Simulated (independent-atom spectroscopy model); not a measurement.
Cd₄GeSe₃S₃: ion backscattering

Material: Cd₄GeSe₃S₃, density 4.843 g/cm³ (from a DFT-relaxed cell). Calculated for a thin film: kinematic factor at the mean atomic weight, Rutherford cross section in the laboratory frame with L'Ecuyer screening, area = atoms × cross section. Energy loss, isotope splitting and nuclear resonances are left out, resolution is ideal, and atoms about as light as the ion give no peak.

Conditions: 2 MeV ⁴He ions, scattering angle 165°.

```
energy (keV)  assignment  relative intensity  kinematic factor  cross section (b/sr)
        1221           S                 8.2            0.6105                 0.332
        1610          Ge                11.1            0.8050                  1.36
        1638          Se                37.7            0.8192                  1.53
        1739          Cd               100.0            0.8693                  3.06
```
